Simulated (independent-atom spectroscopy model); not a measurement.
k-ratios are calculated against notional pure-element standards by Monte Carlo with 8000 tracks; absorption is included, secondary fluorescence is not, and H to Be give no line.

Problem. At 15 keV and take-off angle 40° a compound of density 4.871 g/cm³ gives the k-ratios Cs Lα 0.631, Bi Mα 0.300. It holds only these elements. What is its simplest formula?

Solution. The composition follows by iterating the matrix correction: Cs₃Bi, with mass fractions Cs 65.6 %, Bi 34.4 %. The matrix corrections, mass fraction over k-ratio, are Cs 1.04, Bi 1.15; the escaping fractions of the generated X-rays are Cs 0.87, Bi 0.73.

Run: 0.71 s of CPU time on 1 thread of Intel(R) Xeon(R) Processor @ 2.60GHz (shared host), peak memory 0.87 GiB. The time includes the standards where they had not yet been cached.
